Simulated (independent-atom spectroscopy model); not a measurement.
Simulated: specular X-ray reflectivity by Parratt recursion with Névot-Croce roughness and Henke factors; no beam divergence or background; θ is the grazing angle of incidence, not 2θ. Photon energy 8047.8 eV (λ = 1.5406 Å).

Q: A film of TiN lies on Si (density 2.33 g/cm³, roughness 0.24 nm). What thickness, density and surface roughness give this curve?

(θ (°), log₁₀ R): (0.070, -0.01), (0.090, -0.02), (0.110, -0.02), (0.130, -0.03), (0.150, -0.03), (0.170, -0.04), (0.190, -0.04), (0.210, -0.05), (0.230, -0.06), (0.250, -0.08), (0.270, -0.10), (0.290, -0.15), (0.310, -0.31), (0.330, -0.67), (0.350, -0.86), (0.370, -1.25), (0.390, -1.08), (0.410, -1.48), (0.430, -1.75), (0.450, -1.46), (0.470, -1.66), (0.490, -2.26), (0.510, -1.97), (0.530, -1.81), (0.550, -2.12), (0.570, -2.72), (0.590, -2.28), (0.610, -2.13), (0.630, -2.41), (0.650, -3.09), (0.670, -2.67), (0.690, -2.41), (0.710, -2.59), (0.730, -3.28), (0.750, -3.15), (0.770, -2.71), (0.790, -2.75), (0.810, -3.25), (0.830, -3.81), (0.850, -3.09)

A: The curve was made with thickness 46.2 nm, density 4.82 g/cm³ and roughness 0.8 nm. In a fit the fringe spacing fixes the thickness, the fringe contrast, and the critical angle where the film's is the higher one, the density, and the decay at high angle the roughness. Three successive clear minima on this grid, from 0.65° to 0.83°, give λ/(2Δsin θ) ≈ 49 nm without a refraction correction.
